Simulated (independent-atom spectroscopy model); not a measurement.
Angle-resolved photoemission from 0.52 nm IrO₂ on Si

Calculated: angle-resolved photoelectron peak ratio of a uniform film on a substrate, with effective attenuation lengths from TPP-2M inelastic mean free paths (nominal band gaps) corrected for elastic scattering by the single-scattering albedo, Dirac-Hartree-Slater cross sections, magic-angle geometry in the dipole approximation. Angles are from the surface normal. Film IrO₂ (11.38 g/cm³) on Si (2.33 g/cm³), photon energy 1486.7 eV, peaks Ir 4d5/2 (film) and Si 2s (substrate).

Attenuation lengths: 1.33 nm for the film peak in the film, 1.46 nm for the substrate peak in the film and 2.75 nm in the substrate.

The ratio is R = R∞·[1 − exp(−d/(L_f cos θ))]/exp(−d/(L_s cos θ)), with L_f and L_s the first two lengths and R∞ = 3.363 the ratio of the bulk signals, which holds the third.

```
emission angle (°)  film/substrate ratio
                 0                  1.56
                10                  1.58
                20                  1.67
                30                  1.85
                40                  2.14
                45                  2.37
                50                  2.67
                55                  3.10
```
